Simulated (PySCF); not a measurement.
Data sheet of HOSn+ (SMILES [OH+]=[Sn])

**Molecular properties.** Highest occupied level: -15.16 eV (B3LYP/def2-TZVPD, PySCF) [1]. Highest occupied level: -18.40 eV (HF/def2-TZVPD, PySCF) [1]. Highest occupied level: -13.92 eV (PBE/def2-TZVPD, PySCF) [1]. Highest occupied level: -14.18 eV (r2SCAN/def2-TZVPD, PySCF) [2]. Highest occupied level: -17.86 eV (ωB97X/def2-TZVPD, PySCF) [2]. Mean static polarisability: 30.8 bohr³ (B3LYP/def2-TZVPD, PySCF) [1]. Mean static polarisability: 30.7 bohr³ (HF/def2-TZVPD, PySCF) [1]. Mean static polarisability: 31.6 bohr³ (PBE/def2-TZVPD, PySCF) [1]. Mean static polarisability: 31.3 bohr³ (r2SCAN/def2-TZVPD, PySCF) [2]. Mean static polarisability: 30.8 bohr³ (ωB97X/def2-TZVPD, PySCF) [2]. Orbital gap: 6.45 eV (B3LYP/def2-TZVPD, PySCF) [1]. Orbital gap: 12.88 eV (HF/def2-TZVPD, PySCF) [1]. Orbital gap: 4.75 eV (PBE/def2-TZVPD, PySCF) [1]. Orbital gap: 5.15 eV (r2SCAN/def2-TZVPD, PySCF) [2]. Orbital gap: 11.39 eV (ωB97X/def2-TZVPD, PySCF) [2].

[1] gas phase, geometry r2SCAN-D4/def2-TZVP. [2] gas phase, geometry B3LYP-D3(BJ)/def2-TZVP.

Levels differ between rows, so values are not all on one footing.
